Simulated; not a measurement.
Relaxed structures of As for which phonons were computed (DFPT at Γ and, for small cells, zone-boundary points). These are PBE (plane waves to 420 eV, PAW, scalar-relativistic) values and carry that method's errors.

```csv
structure,"E − E(R-3m, hR2, AFLOW prototype A_hR2_166_c (A7, as in As)) (eV/atom)",V (Å³/atom)
"Pa-3, cP8, AFLOW prototype A_cP8_205_c (as in N2)",0.83,47.04
"Fd-3m, cF8, diamond type",0.31,28.48
"R-3m, hR2, AFLOW prototype A_hR2_166_c (A7, as in As)",0.00,22.73
```

Q: Which of them are dynamically unstable at the sampled points?

A: 
- Pa-3, cP8, AFLOW prototype A_cP8_205_c (as in N2): unstable, lowest mode about 25i cm⁻¹
- Fd-3m, cF8, diamond type: nothing beyond 15i cm⁻¹
- R-3m, hR2, AFLOW prototype A_hR2_166_c (A7, as in As): nothing beyond 15i cm⁻¹

At best a shallow minimum, since a slightly shaken restart in a doubled cell fell lower: Fd-3m, cF8, diamond type (by 0.31 eV/atom, to R-3m). 1 run with a doubtful electronic state, a coarser numerical grid, an end not at rest or a source that can't be used is left out. 4 other generated cells of layers, chains or molecules, poorly bound without dispersion, are left out. Each run could gain symmetry but not lose that of its start, so entries can be saddle points. From databases, or of a type measured for this composition: R-3m, hR2, AFLOW prototype A_hR2_166_c (A7, as in As); the others are generated cells (placed on structure types, drawn at random, substituted or restacked) that were not matched to a known phase here. Energies are at zero temperature and pressure, without zero-point motion. No spin polarisation in the result. The Pa-3 cell is made of As₂ molecules. Without a van der Waals term their spacing is poorly fixed, and so are this cell's volume and its weak imaginary mode.
